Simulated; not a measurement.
ZnSe (rock salt, the high-pressure phase, at zero pressure)

```
ZnSe
1.0
    0.00000     2.63524     2.63524
    2.63524     0.00000     2.63524
    2.63524     2.63524     0.00000
Zn Se
1 1
Direct
  0.00000   0.00000   0.00000
  0.50000   0.50000   0.50000
```

The slice is a {100} plane (indices of the conventional cell) through the point (0.500, 0.500, 0.500) (fractional), spanned by u = [100] and v = [0 1 -1] in vectors of this cell: u (3.73 Å) and v (3.73 Å, at 90° to u). It covers one period; positions are fractions (u, v).

Computed with PBEsol (plane waves to 420 eV, PAW, scalar-relativistic). k mesh 15×15×15. Inside the PAW spheres the values are not all-electron values, and peaks at nuclei hang on which shells count as valence. The relaxation of ZnSe began in Pnma and ended in this group. ZnSe was placed on the given prototype; the rock-salt phase forms under high pressure, but is computed here at zero pressure; the measured ambient cells at hand have space group No. 186 or 216. ZnSe was relaxed with its symmetry unable to fall.

Three fields on this plane, each scaled to ten steps between its own extremes (0 low, 9 high; the total valence density on a logarithmic scale, the potential cut 8 eV below its top; x marks points blanked near nuclei; v = 0 in the bottom row):

Map A
```
|xxxxxxx86310001368xxxxxx|
|xxxxxxx86321012368xxxxxx|
|xxxxxx9753211123579xxxxx|
|xxxxxx9754332334579xxxxx|
|xxxxx986554555455689xxxx|
|xxx9987666xxxxx6667899xx|
|88877666xxxxxxxxx6667788|
|6665556xxxxxxxxxxx655566|
|3333456xxxxxxxxxxx654333|
|112234xxxxxxxxxxxxx43221|
|001134xxxxxxxxxxxxx43110|
|000125xxxxxxxxxxxxx52100|
|001134xxxxxxxxxxxxx43110|
|112234xxxxxxxxxxxxx43221|
|3333456xxxxxxxxxxx654333|
|6665556xxxxxxxxxxx655566|
|88877666xxxxxxxxx6667788|
|xxx9987666xxxxx6667899xx|
|xxxxx986554555455689xxxx|
|xxxxxx9754332334579xxxxx|
|xxxxxx9753211123579xxxxx|
|xxxxxxx86321012368xxxxxx|
|xxxxxxx86310001368xxxxxx|
|xxxxxxx86310001368xxxxxx|
```

Map B
```
|xxxxxxx26899999862xxxxxx|
|xxxxxxx36889998863xxxxxx|
|xxxxxx0467888887640xxxxx|
|xxxxxx2566666666652xxxxx|
|xxxxx145554444455541xxxx|
|xxx0245442xxxxx2445420xx|
|12345543xxxxxxxxx3455432|
|6666654xxxxxxxxxxx456666|
|8887652xxxxxxxxxxx256788|
|998864xxxxxxxxxxxxx46889|
|999864xxxxxxxxxxxxx46899|
|999864xxxxxxxxxxxxx46899|
|999864xxxxxxxxxxxxx46899|
|998864xxxxxxxxxxxxx46889|
|8887652xxxxxxxxxxx256788|
|6666654xxxxxxxxxxx456666|
|12345543xxxxxxxxx3455432|
|xxx0245442xxxxx2445420xx|
|xxxxx145554444455541xxxx|
|xxxxxx2566666666652xxxxx|
|xxxxxx0467888887640xxxxx|
|xxxxxxx36889998863xxxxxx|
|xxxxxxx26899999862xxxxxx|
|xxxxxxx16899999861xxxxxx|
```

Map C
```
|xxxxxxx97420002479xxxxxx|
|xxxxxxx97410001479xxxxxx|
|xxxxxx9863100013689xxxxx|
|xxxxxx9752100012579xxxxx|
|xxxxx985310000013589xxxx|
|xxx9985311xxxxx1135899xx|
|99987531xxxxxxxxx1357899|
|7776531xxxxxxxxxxx135677|
|5443211xxxxxxxxxxx112344|
|221110xxxxxxxxxxxxx01112|
|000000xxxxxxxxxxxxx00000|
|000000xxxxxxxxxxxxx00000|
|000000xxxxxxxxxxxxx00000|
|221110xxxxxxxxxxxxx01112|
|5443211xxxxxxxxxxx112344|
|7776531xxxxxxxxxxx135677|
|99987531xxxxxxxxx1357899|
|xxx9985311xxxxx1135899xx|
|xxxxx985310000013589xxxx|
|xxxxxx9752100012579xxxxx|
|xxxxxx9863100013689xxxxx|
|xxxxxxx97410001479xxxxxx|
|xxxxxxx97420002479xxxxxx|
|xxxxxxx97520002579xxxxxx|
```

Task: Assign the maps to these fields: electron localisation function (ELF); valence electron density; electrostatic potential energy of an electron, from the cell's mean.

Result: A is the valence electron density; B is the electrostatic potential energy of an electron, from the cell's mean; C is the electron localisation function (ELF).
